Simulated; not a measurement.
An input:

Input:
```yaml
crystal:
  lattice:
    - [2.7400001704, 0.0, 0.0]
    - [-1.3700000852, 2.372909754, 0.0]
    - [0.0, 0.0, 4.32646]
  atoms:
    - { symbol: Os, position: [0.3333333333, 0.6666666667, 0.75] }
    - { symbol: Os, position: [0.6666666667, 0.3333333333, 0.25] }
kpoints:
  mp_grid: { grid: [14, 14, 8] }
hamiltonian:
  xc: r2scan
  dispersion: d4
  pseudopotentials: { kind: paw }
scf:
  occupations: { method: gaussian, width: 0.1 }
relax:
  f_tol: 0.02
  max_steps: 150
  cell: {}
output: { eigenvalues: true }
```

Task: How many symmetry operations and irreducible k-points will the run report?

Result: 24 operations, 120 of 1568 k-points.

Task: With a cutoff of 500 eV, how many plane waves at Γ?

Result: 699.

It took around 29 core-seconds (rough) on shared server cores.

Space group P6_3/mmc (hcp (Mg type)). The r²SCAN+D4 relaxation kept the symmetry of its start. No spin polarisation was allowed. The pairwise dispersion correction was not fitted to metals. Scalar-relativistic: spin–orbit coupling is off unless named, which matters more the heavier the elements.

Potentials: the later of the program's two PAW sets.

The program is a plane-wave DFT code.
